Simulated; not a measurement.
HfTe₂ (CdI2 type, P-3m1) is relaxed with DFT-LDA with PAW potentials. What lattice parameters of the conventional cell result?

a = 3.837 Å, c = 6.505 Å.

Give the free coordinates with the occupied sites.

In one choice of origin and axes:

```csv
atom,site,symmetry,x,y,z
Hf,1a,-3m.,0.0000,0.0000,0.0000
Te,2d,3m.,0.3333,0.6667,0.2725
```

Is it a metal or does it have a gap at this level?

No gap at this level.

The workflow started from a Materials Project entry (that database holds measured and hypothetical structures alike); the Crystallography Open Database copy checked does not list it. Its standing as an ambient phase is unchecked. The LDA relaxation kept the symmetry of its start; of distortions, only those at the zone centre were tested. The run is not spin-polarised. A crystal of weakly bound layers computed without a dispersion correction: the cell and the soft elastic constants depend strongly on that. Spin–orbit coupling is left out wherever it is not named.

Potentials: the later of the program's two PAW sets.
